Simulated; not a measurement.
TiCo:
```
TiCo
1.0
    2.98868     0.00000     0.00000
    0.00000     2.98868     0.00000
    0.00000     0.00000     2.98868
Ti Co
1 1
Direct
  0.00000   0.00000   0.00000
  0.50000   0.50000   0.50000
```
The run is spin-polarised; directions of the spins, atom by atom: ↓ ↑.

Relaxed with r²SCAN.

Give the Bader charges and basin volumes of the independent atoms, plane-wave PAW r²SCAN.



| atom | Bader charge (e) | Bader volume (Å³) |
|---|---|---|
| Ti1 | +1.32 | 9.9 |
| Co2 | -1.32 | 16.8 |

Space group Pm-3m (CsCl type). The cell was relaxed with r²SCAN under the symmetry of its start, as lowered by the spin order. Magnetic state: ferrimagnetic, chosen from 4 collinear starts compared on coarse meshes (ties went to the first, and starts can fall back to one state), not a proven ground state. Real TiCo is a paramagnet without ordered moments: the ferrimagnetism here is r²SCAN's, which tends to over-magnetise such metals. Other orbital occupations within this spin state were not tried.

Potentials: the later of the program's two PAW sets.
